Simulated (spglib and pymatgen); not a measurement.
Space group F-43m (No. 216); a = b = c = 5.938 Å, α = β = γ = 90.00°

```json
[
 {"atom": "Mg", "site": "4a", "symmetry": "-43m", "x": "0.0000", "y": "0.0000", "z": "0.0000"},
 {"atom": "Se", "site": "4c", "symmetry": "-43m", "x": "0.2500", "y": "0.2500", "z": "0.2500"}
]
```

Question: Which lines does a powder of this crystal give with Fe Kα radiation (λ = 1.93735 Å)?

Answer: Simulated powder pattern, Fe Kα, λ = 1.93735 Å (kinematic, ideal powder, no thermal factors, no anomalous dispersion; the 30 strongest lines at most, above 1 %, up to 2θ = 90°):

```tsv
2θ (°)	d (Å)	I/Imax (%)	hkl
32.83	3.428	100	(111)
38.09	2.969	21	(200)
54.96	2.099	56	(220)
65.51	1.790	43	(311)
68.82	1.714	5.2	(222)
81.47	1.484	9.5	(400)
```

Structure: Materials Project mp-13031, relaxed with DFT. Analysis: spglib and pymatgen, 0.01 Å.
